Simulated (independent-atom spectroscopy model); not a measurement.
**RbTh₂Se₆: X-ray fluorescence**

Material: RbTh₂Se₆, density 6.278 g/cm³ (from a DFT-relaxed cell). Calculated with the Sherman equation for a thick sample under monochromatic light: primary fluorescence only, ideal detector. Only a fixed set of main lines is modelled (Kα, Kβ; from Sc Lℓ, Lη, Lα, Lβ1-4,6,15, Lγ1-3; from Gd Mα and Mβ, which are rough), and Siegbahn partners within 80 eV are merged at their weighted mean. Lines under 1 keV or 0.3 % are left out.

Conditions: 12 keV photons, incidence 30°, take-off 60° from the surface.

| energy (keV) | assignment | relative intensity | depth (μm) |
| --- | --- | --- | --- |
| 1.379 | Se Lα1,2 | 5.0 | 0.57 |
| 1.419 | Se Lβ1 | 2.5 | 0.60 |
| 1.490 | Se Lβ3,4 | 0.46 | 0.33 |
| 1.694 | Rb Lα1,2 | 1.1 | 0.40 |
| 1.752 | Rb Lβ1 | 0.59 | 0.43 |
| 2.996 | Th Mα1,2 | 100.0 | 1.3 |
| 3.147 | Th Mβ | 74.4 | 1.4 |

The depth is the 1/e sampling depth of each line in this geometry.
